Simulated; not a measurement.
TaSe₂:
```xyz
6
Lattice="3.3920 0.0000 0.0000 -1.6960 2.9375 0.0000 0.0000 0.0000 12.2081" Properties=species:S:1:pos:R:3 pbc="T T T"
Ta     0.0000     0.0000     3.0520
Ta     0.0000     0.0000     9.1561
Se     0.0000     1.9584     1.3921
Se     1.6960     0.9792     7.4962
Se     0.0000     1.9584     4.7119
Se     1.6960     0.9792    10.8160
```

Relaxed with LDA. Special points in fractions of this cell's reciprocal vectors: Γ (0.000, 0.000, 0.000); M (0.500, 0.000, 0.000); K (0.333, 0.333, 0.000); A (0.000, 0.000, 0.500); L (0.500, 0.000, 0.500); H (0.333, 0.333, 0.500).

Q: List the band energies nearest the Fermi level at these points for plane-wave PAW LDA with spin–orbit coupling.

A: In eV from the Fermi level; about four levels below and three above (degenerate sets whole), none deeper than 8.9 eV; points with the same levels are listed once.

```
k                    below                above
-  -----------------------  -------------------
Γ  -0.77 -0.77 -0.69 -0.69  0.19 0.19 0.25 0.25
M  -0.53 -0.53 -0.19 -0.19  3.21 3.21 3.22 3.22
K  -2.03 -2.03 -1.98 -1.98  0.49 0.49 0.86 0.86
A  -0.73 -0.73 -0.73 -0.73  1.22 1.22 1.22 1.22
L  -0.25 -0.25 -0.25 -0.25  3.19 3.19 3.19 3.19
H  -1.95 -1.95 -1.87 -1.87  0.55 0.55 0.93 0.93
```

Space group P6_3/mmc. The workflow started from an entry of the Crystallography Open Database (COD), which files this formula under 5 space groups. Whether it is the stable phase at ambient conditions was not checked. Symmetry was held in the LDA relaxation; its stability against distortions is not shown here. No spin polarisation was allowed. A crystal of weakly bound layers computed without a dispersion correction: the cell and the soft elastic constants depend strongly on that.

Potentials: the later of the program's two PAW sets.
